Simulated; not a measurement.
A starting guess for BeSnN2:

```yaml
crystal:
  lattice:
    - [5.20732, 0.00000, 0.00000]
    - [0.00000, 6.38502, 0.00000]
    - [0.00000, 0.00000, 4.92595]
  atoms:
    - { symbol: Sn, position: [0.58334, 0.87704, 0.98722] }
    - { symbol: Sn, position: [0.41666, 0.12296, 0.48722] }
    - { symbol: Sn, position: [0.91666, 0.37704, 0.48722] }
    - { symbol: Sn, position: [0.08334, 0.62296, 0.98722] }
    - { symbol: Be, position: [0.07003, 0.12545, 0.00043] }
    - { symbol: Be, position: [0.92997, 0.87455, 0.50043] }
    - { symbol: Be, position: [0.42997, 0.62545, 0.50043] }
    - { symbol: Be, position: [0.57003, 0.37455, 0.00043] }
    - { symbol: N, position: [0.60950, 0.84399, 0.41111] }
    - { symbol: N, position: [0.39050, 0.15601, 0.91111] }
    - { symbol: N, position: [0.89050, 0.34399, 0.91111] }
    - { symbol: N, position: [0.10950, 0.65601, 0.41111] }
    - { symbol: N, position: [0.54835, 0.40507, 0.34726] }
    - { symbol: N, position: [0.45165, 0.59493, 0.84726] }
    - { symbol: N, position: [0.95165, 0.90507, 0.84726] }
    - { symbol: N, position: [0.04835, 0.09493, 0.34726] }
```

**Question.** What pressure and largest force component does PBE in a plane-wave PAW code find here?

**Answer.** 15.6 GPa and 0.56 eV/Å.

**Question.** Cell and atoms are relaxed under the start's symmetry. What changes?

**Answer.** The volume grows by 9.1 % and the energy changes by -75 meV/atom; space group Pna2_1. Structure at the end of this first relaxation, on a coarse k-mesh:
```yaml
crystal:
  lattice:
    - [5.53470, 0.00000, 0.00000]
    - [0.00000, 6.28050, 0.00000]
    - [0.00000, 0.00000, 5.14261]
  atoms:
    - { symbol: Sn, position: [0.60333, 0.87768, 0.99674] }
    - { symbol: Sn, position: [0.39667, 0.12232, 0.49674] }
    - { symbol: Sn, position: [0.89667, 0.37768, 0.49674] }
    - { symbol: Sn, position: [0.10333, 0.62232, 0.99674] }
    - { symbol: Be, position: [0.07493, 0.12449, 0.99946] }
    - { symbol: Be, position: [0.92507, 0.87551, 0.49946] }
    - { symbol: Be, position: [0.42507, 0.62449, 0.49946] }
    - { symbol: Be, position: [0.57493, 0.37551, 0.99946] }
    - { symbol: N, position: [0.60429, 0.85135, 0.40481] }
    - { symbol: N, position: [0.39571, 0.14865, 0.90481] }
    - { symbol: N, position: [0.89571, 0.35135, 0.90481] }
    - { symbol: N, position: [0.10429, 0.64865, 0.40481] }
    - { symbol: N, position: [0.55204, 0.39990, 0.34501] }
    - { symbol: N, position: [0.44796, 0.60010, 0.84501] }
    - { symbol: N, position: [0.94796, 0.89990, 0.84501] }
    - { symbol: N, position: [0.05204, 0.10010, 0.34501] }
```

The start of the workflow was typed in or built on a structure type; neither database checked (COD, Materials Project) lists it. Whether it is the stable phase at ambient conditions was not checked. Symmetry was held in the PBE relaxation; whether a distortion lowers the energy is not shown. Spin–orbit coupling is left out wherever it is not named.

Potentials: the earlier of the program's two PAW sets.
